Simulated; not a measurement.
An unnamed-code run. Input:

Unnamed-code input:
```yaml
crystal:
  lattice:
    - [12.0144533669, 0.0, 0.0]
    - [0.0, 3.5337176856, 0.0]
    - [0.0, 0.0, 5.1051083571]
  atoms:
    - { symbol: Li, position: [0.9079539516, 0.25, 0.4699274888] }
    - { symbol: Li, position: [0.0920460484, 0.75, 0.5300725112] }
    - { symbol: Li, position: [0.5920460484, 0.75, 0.9699274888] }
    - { symbol: Li, position: [0.4079539516, 0.25, 0.0300725112] }
    - { symbol: C, position: [0.6109981244, 0.25, 0.4019881918] }
    - { symbol: C, position: [0.3890018756, 0.75, 0.5980118082] }
    - { symbol: C, position: [0.8890018756, 0.75, 0.9019881918] }
    - { symbol: C, position: [0.1109981244, 0.25, 0.0980118082] }
    - { symbol: S, position: [0.6885181547, 0.25, 0.659770613] }
    - { symbol: S, position: [0.3114818453, 0.75, 0.340229387] }
    - { symbol: S, position: [0.8114818453, 0.75, 0.159770613] }
    - { symbol: S, position: [0.1885181547, 0.25, 0.840229387] }
    - { symbol: N, position: [0.5558005217, 0.25, 0.209916578] }
    - { symbol: N, position: [0.4441994783, 0.75, 0.790083422] }
    - { symbol: N, position: [0.9441994783, 0.75, 0.709916578] }
    - { symbol: N, position: [0.0558005217, 0.25, 0.290083422] }
kpoints:
  mp_grid: { grid: [3, 8, 6] }
  band_path:
    path:
      - [[0.0, 0.0, 0.0], [0.5, 0.0, 0.0], [0.5, 0.5, 0.0], [0.0, 0.5, 0.0], [0.0, 0.0, 0.0], [0.0, 0.0, 0.5], [0.5, 0.0, 0.5], [0.5, 0.5, 0.5], [0.0, 0.5, 0.5], [0.0, 0.0, 0.5]]  # Γ-X-S-Y-Γ-Z-U-R-T-Z
      - [[0.5, 0.0, 0.0], [0.5, 0.0, 0.5]]  # X-U
      - [[0.0, 0.5, 0.0], [0.0, 0.5, 0.5]]  # Y-T
      - [[0.5, 0.5, 0.0], [0.5, 0.5, 0.5]]  # S-R
      - [VBM, CBM]
    npoints: 5
basis: { xc_grid: 2 }
hamiltonian:
  xc: lda
  pseudopotentials: { kind: paw }
scf:
  n_extra_bands: 32
  convergence: { dr2_threshold: 0.0000000001 }
  occupations: { method: fixed }
checkpoint: { write: static.run }
output:
  forces: true
  stress: true
  eigenvalues: true
  cutoff_correction: 700 eV
  dos:
    e_range: [-15.0, 12.0]
    de: 0.05
    nscf_kmesh: { grid: [4, 12, 8] }
    projected: { site_lists: { cell: [C, Li, N, S] } }
```

Output (shortened):

```
Pseudopotentials: kind: paw
Pseudopotential: Li, paw, valence charge 3
Pseudopotential: C, paw, valence charge 4
Pseudopotential: S, paw, valence charge 6
Pseudopotential: N, paw, valence charge 5
Functional definition: SPW92
Crystal: 16 atoms, lattice volume = 216.741 Å³
Basis set: ecut = 420 eV, 4223 PW (Γ), exchange–correlation on 162×48×72 points (8 copies of the dense FFT grid, shifted against one another)
Bands: 68, of which v1, the nominal top of the filled ones, is band 36 counted from 1 (35 counted from 0)
Symmetry: 8 space group operations
Space group: Pnma (ITA 62), of the structure as read, at distance tolerance 6.0e-5 Å
k-points: 40 of 144
PAW frozen core: C, regenerated for the run's functional, and the local potential with it
PAW frozen core: S, regenerated for the run's functional, and the local potential with it
PAW frozen core: N, regenerated for the run's functional, and the local potential with it
Initial wavefunctions: pseudopotential atomic-orbital guess
Eigensolver: davidson
Functional: x = slater, c = lda
SCF iter   1: F=—  HF=-6757.564116 eV  |F-HF|=—  |Δ(HF+E_count)|=         —  Δρ=7.15e-3  dr2=8.79e-2  ethr=1.77e-3  ⟨swp⟩=4.5  Hψ=9935  notcnv=0  defer=1135
all-band conjugate gradients solve this SCF's bands
preconditioner: auto → Resta (q_TF=auto, 2.271 Å⁻¹)
SCF iter   2: F=—  HF=-6757.526794 eV  |F-HF|=—  |Δ(HF+E_count)|=   3.73e-2  Δρ=3.53e-3  dr2=2.40e-2  ethr=1.22e-4  ⟨swp⟩=2.2  Hψ=4207  notcnv=0  defer=1200
SCF iter   3: F=—  HF=-6757.519865 eV  |F-HF|=—  |Δ(HF+E_count)|=   6.93e-3  Δρ=2.18e-3  dr2=1.07e-2  ethr=3.33e-5  ⟨swp⟩=2.0  Hψ=3223  notcnv=0  defer=1200
SCF iter   4: F=—  HF=-6757.517511 eV  |F-HF|=—  |Δ(HF+E_count)|=   2.35e-3  Δρ=3.98e-4  dr2=2.75e-4  ethr=1.49e-5  ⟨swp⟩=2.0  Hψ=2667  notcnv=0  defer=1200
SCF iter   5: F=—  HF=-6757.517504 eV  |F-HF|=—  |Δ(HF+E_count)|=   7.58e-6  Δρ=1.79e-4  dr2=9.72e-5  ethr=3.81e-7  ⟨swp⟩=2.0  Hψ=2983  notcnv=0  defer=1017
SCF iter   6: F=—  HF=-6757.517484 eV  |F-HF|=—  |Δ(HF+E_count)|=   1.98e-5  Δρ=4.07e-5  dr2=3.39e-6  ethr=1.35e-7  ⟨swp⟩=2.6  Hψ=3237  notcnv=0  defer=1017
SCF iter   7: F=—  HF=-6757.517647 eV  |F-HF|=—  |Δ(HF+E_count)|=   1.63e-4  Δρ=8.87e-6  dr2=1.86e-7  ethr=4.70e-9  ⟨swp⟩=2.0  Hψ=2816  notcnv=0  defer=1017
SCF iter   8: F=—  HF=-6757.517647 eV  |F-HF|=—  |Δ(HF+E_count)|=   1.31e-8  Δρ=2.17e-6  dr2=1.34e-8  ethr=2.58e-10  ⟨swp⟩=2.7  Hψ=2981  notcnv=0  defer=1017
SCF iter  10: F=-6757.517647 eV  HF=-6757.517647 eV  |F-HF|=5.46e-12  |Δ(HF+E_count)|=  1.09e-11  Δρ=6.98e-8  dr2=1.09e-11  ethr=1.00e-12  ⟨swp⟩=14.7  Hψ=18603  notcnv=0
SCF 1 converged in 10 iterations: F = -6757.517647 eV  dr2 = 1.09e-11
NSCF: frozen V_eff on 64 k-points
NSCF: frozen V_eff on 64 k-points
NSCF: frozen V_eff on 64 k-points
NSCF: frozen V_eff on 64 k-points
NSCF: frozen V_eff on 64 k-points
NSCF: frozen V_eff on 10 k-points
NSCF: frozen V_eff on 12 k-points
NSCF: frozen V_eff on 20 k-points
NSCF: frozen V_eff on 16 k-points
NSCF: frozen V_eff on 20 k-points
NSCF: frozen V_eff on 18 k-points
NSCF: frozen V_eff on 20 k-points
NSCF: frozen V_eff on 16 k-points
NSCF: frozen V_eff on 17 k-points
NSCF: frozen V_eff on 5 k-points
NSCF: frozen V_eff on 70 k-points
NSCF: frozen V_eff on 105 k-points
SCF converged after 10 iterations
Free energy (F): -6757.517647 eV
Harris-Foulkes:  -6757.517647 eV  (|F-HF|=5.46e-12)
Internal energy: -6757.517647 eV  (E = F + TS)
E sigma→0 (E₀):  -6757.517647 eV
Estimated correction to a cutoff of 700 eV: -0.052311 eV
Fermi energy:    3.550891 eV
--- Per-component energies (eV) ---
  E_band       = -543.264167
  E_kinetic    = 1387.202573
  E_local      = -2774.502443  (includes V_loc(G=0)·N_el)
  E_nonlocal   = 297.921981
  E_hartree    = 830.188011
  E_xc         = -845.959690
  E_vxc        = -933.993557  (∫ρ·V_xc dr)
  E_paw        = -3190.520172  (= ΣΔE_a)
  E_vpaw       = -180.269297  (= ΣTr[D̂ρ^β])
  E_aug_tail   = 0.000480  (compensation charges beyond the density's cutoff)
  E_ewald      = -2463.032683
  E_core_change = 1.184296  (= ΣΔE_core)
  E_smearing   =  0.000000  (= −TS)
  E_closure    =  0.000000  (closes the sum)
  Σ components = -6757.517647   (vs F -6757.517647, Δ=0.00e0)
  [band-id]    e_kinetic+e_local+e_nonlocal+2·e_hartree+e_vxc+e_vpaw+e_augmentation_tail = -543.264242   (vs E_band -543.264167, Δ=-7.51e-5)
--- Forces (eV/Å), atoms counted from 1 ---
  atom   1  Li     0.00029597     0.00000000    -0.00046352
  atom   2  Li    -0.00029597     0.00000000     0.00046352
  atom   3  Li    -0.00029597     0.00000000    -0.00046352
  atom   4  Li     0.00029597     0.00000000     0.00046352
  atom   5  C     -0.00094351     0.00000000    -0.00010411
  atom   6  C      0.00094351     0.00000000     0.00010411
  atom   7  C      0.00094351     0.00000000    -0.00010411
  atom   8  C     -0.00094351     0.00000000     0.00010411
  atom   9  S      0.00071641     0.00000000     0.00041746
  atom  10  S     -0.00071641     0.00000000    -0.00041746
  atom  11  S     -0.00071641     0.00000000     0.00041746
  atom  12  S      0.00071641     0.00000000    -0.00041746
  atom  13  N     -0.00024138     0.00000000     0.00018980
  atom  14  N      0.00024138     0.00000000    -0.00018980
  atom  15  N      0.00024138     0.00000000     0.00018980
  atom  16  N     -0.00024138     0.00000000    -0.00018980
  max |Σ_I F_I| component: 3.25e-19 eV/Å
--- Stress (GPa, compression-positive) ---
       -0.001033       0.000000       0.000000
        0.000000       0.003294       0.000000
        0.000000       0.000000      -0.002680
  P = ⅓ Tr σ = -0.0001 GPa (-0.001 kbar)
  The stress holds the Pulay correction. Without it, at fixed plane waves, as pw.x and ABINIT print it: P = -0.3587 GPa
  The stress includes an estimate of the error left by incomplete SCF convergence (largest component 0.0000 GPa).
--- Band table (eV; the first three rows and the last of 40) ---
  k-point 0: bands = ["-40.0467", "-40.0467", "-40.0288", "-40.0288", "-14.4266", "-14.3653", "-14.1902", "-14.1287", "-10.9003", "-10.8084", "-10.4509", "-10.3644", "-3.8180", "-3.7087", "-3.3665", "-3.3133", "-2.6233", "-1.9235", "-1.4122", "-1.0550", "-0.9999", "-0.9418", "-0.9342", "-0.8732", "-0.5999", "-0.3851", "-0.3757", "-0.3239", "0.6417", "1.1326", "1.4371", "2.5837", "2.9356", "3.0152", "3.4387", "3.5509", "7.0676", "7.5766", "7.6431", "7.7037", "7.7782", "8.3462", "8.4166", "8.4486", "8.5607", "8.6647", "8.7678", "9.2865", "10.0125", "10.0770", "10.9580", "10.9694", "11.0861", "11.5323", "12.6480", "12.7901", "13.0803", "13.1358", "13.3868", "13.4578", "13.5362", "14.0152", "14.5264", "14.5417", "14.7405", "14.8712", "15.0930", "15.7318"]
  k-point 1: bands = ["-40.0467", "-40.0467", "-40.0288", "-40.0288", "-14.4080", "-14.3541", "-14.1904", "-14.1381", "-10.8908", "-10.7895", "-10.5032", "-10.4087", "-3.7083", "-3.6804", "-3.4536", "-3.2975", "-2.3936", "-2.1548", "-1.5283", "-1.4158", "-1.0019", "-0.9455", "-0.8382", "-0.6938", "-0.5924", "-0.4958", "-0.4109", "-0.3538", "0.9538", "1.4829", "1.6160", "2.6748", "2.8295", "3.0583", "3.2416", "3.5038", "7.0647", "7.4828", "7.6488", "7.7793", "7.8671", "8.1834", "8.3778", "8.3940", "8.4393", "8.5972", "8.6963", "9.1592", "9.8396", "10.2261", "10.6554", "10.9950", "11.1372", "11.7335", "12.3853", "12.5237", "13.1277", "13.2604", "13.3745", "13.7675", "13.8537", "14.0668", "14.2678", "14.3714", "14.8290", "14.9958", "15.1650", "15.4138"]
  k-point 2: bands = ["-40.0467", "-40.0467", "-40.0288", "-40.0288", "-14.3633", "-14.3309", "-14.1920", "-14.1634", "-10.8487", "-10.7337", "-10.6265", "-10.5182", "-3.6446", "-3.4493", "-3.4231", "-3.3472", "-2.4954", "-2.2162", "-1.6730", "-1.6729", "-0.9452", "-0.9311", "-0.8629", "-0.7554", "-0.5881", "-0.4947", "-0.4603", "-0.4566", "1.6156", "1.9682", "2.1689", "2.7095", "2.8130", "2.9277", "3.0904", "3.3249", "6.9323", "7.0457", "7.1896", "7.5210", "8.0635", "8.1443", "8.2801", "8.4578", "8.6016", "8.6882", "8.6913", "8.9944", "9.9602", "10.2393", "10.2905", "11.0038", "11.0350", "11.6262", "12.2127", "12.2422", "13.1378", "13.2746", "13.4328", "13.7396", "13.8741", "14.1648", "14.4334", "14.6245", "14.6846", "15.0564", "15.3362", "15.4984"]
  k-point 39: bands = ["-40.0360", "-40.0360", "-40.0360", "-40.0360", "-14.1394", "-14.1394", "-14.1393", "-14.1393", "-10.4617", "-10.4617", "-10.4615", "-10.4615", "-3.0515", "-3.0515", "-3.0436", "-3.0436", "-2.2785", "-2.2785", "-2.1717", "-2.1717", "-1.6457", "-1.6457", "-1.4543", "-1.4543", "-1.0822", "-1.0822", "-1.0353", "-1.0353", "1.0955", "1.0955", "1.1841", "1.1841", "2.6495", "2.6495", "2.8534", "2.8534", "6.8835", "6.8835", "6.9305", "6.9305", "7.1885", "7.1885", "7.2634", "7.2634", "9.6014", "9.6014", "9.6778", "9.6778", "11.0666", "11.0666", "11.1587", "11.1587", "11.8856", "11.8856", "12.3646", "12.3646", "13.9585", "13.9585", "14.2442", "14.2442", "14.4653", "14.4653", "14.7481", "14.7481", "15.1847", "15.1847", "15.7880", "15.7880"]
  band table: 68 of 68 bands, residual norms ≤ 1.0e-3 eV
```

Cost: about 8 core-minutes (a rough figure) on shared cores.

The workflow started from a Materials Project entry (that database holds measured and hypothetical structures alike); the Crystallography Open Database copy checked does not list it. Its standing as an ambient phase is unchecked. The cell was relaxed with LDA under the symmetry of its start; whether a distortion lowers the energy is not shown.

Potentials: the later of the program's two PAW sets.

The unnamed code is a plane-wave DFT program.
